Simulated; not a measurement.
Consider the following.

Cs$_{2}$NbF$_{6}$:
```xyz
9
Lattice="6.3654 0.0000 0.0000 -3.1827 5.5126 0.0000 0.0000 0.0000 4.8789" Properties=species:S:1:pos:R:3 pbc="T T T"
Cs     3.1827     1.8375     1.4648
Cs     0.0000     3.6751     3.4141
Nb     0.0000     0.0000     0.0000
F      4.8940     0.8495     3.8547
F     -1.7113     4.6631     1.0241
F      3.1827     3.8136     3.8547
F      0.0000     1.6990     1.0241
F      1.4714     0.8495     3.8547
F      1.7113     4.6631     1.0241
```
The run started spin-polarised and ended ferromagnetic.

This is the PBEsol-relaxed structure. x, y and z are the axes in which the lattice vectors are written.

Problem. All from plane-wave PAW PBEsol, unless another level is named. Give the bulk modulus (Birch–Murnaghan fit).

Solution. 228 kbar.

Problem. Next, the elastic constants (relaxed ions, GPa)?

Solution. C11 = 39.4, C12 = 19.9, C13 = 15.9, C14 = 2.4, C33 = 30.5, C44 = 11.5.

Space group P-3m1. The workflow started from a Materials Project entry (that database holds measured and hypothetical structures alike); the Crystallography Open Database files this formula in space group No. 164, but the cells were not matched. Whether it is the stable phase at ambient conditions was not checked. The cell was relaxed with PBEsol under the symmetry of its start; its stability against distortions is not shown here. The final state is ferromagnetic, chosen from 4 collinear starts compared on coarse meshes (ties went to the first, and starts can fall back to one state), not a proven ground state. No Hubbard U is applied. Spin–orbit coupling is left out wherever it is not named.

Potentials: the later of the program's two PAW sets.
